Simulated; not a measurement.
A relaxed structure of Y. Level of theory: r2SCAN (plane waves to 500 eV, PAW, scalar-relativistic).

```cif
data_Y2
_chemical_formula_sum 'Y2'
_space_group_name_H-M_alt 'P 1'
_space_group_IT_number 1
_cell_length_a 3.68234
_cell_length_b 3.68234
_cell_length_c 5.69968
_cell_angle_alpha 90.000
_cell_angle_beta 90.000
_cell_angle_gamma 120.000
loop_
_space_group_symop_operation_xyz
  'x, y, z'
loop_
_atom_site_label
_atom_site_type_symbol
_atom_site_fract_x
_atom_site_fract_y
_atom_site_fract_z
_atom_site_occupancy
Y1 Y 0.33333 0.66667 0.75000 1
Y2 Y 0.66667 0.33333 0.25000 1
```

Task: Determine the symmetry and give the standard cell with its independent sites.

Result: Space group P6₃/mmc (No. 194); a = 3.6823 Å, b = 3.6823 Å, c = 5.6997 Å, α = 90.00°, β = 90.00°, γ = 120.00°

```json
[
 {"atom": "Y", "site": "2d", "symmetry": "-6m2", "x": "0.6667", "y": "0.3333", "z": "0.2500"}
]
```

This is the hcp (Mg type).

Task: Give the shortest distances between elements (the closest pairs, up to four, under 3.6 Å).

Result: Y–Y 3.56 Å.

- Volume per atom = 33.47 Å³
- Band gap = no gap (metallic)
- Density of states at the Fermi level = about 1.8 states/eV/atom (0.05 eV Fermi–Dirac broadening, 15×15×8 k-mesh)

The run was done without spin polarisation.

The disturbed start had only inversion symmetry (P-1), so symmetry did not hold the run in the bcc structure.

It was reached from a disturbed copy of a Im-3m (No. 229) cell (bcc (W type)), against which it lies -0.10 eV/atom.
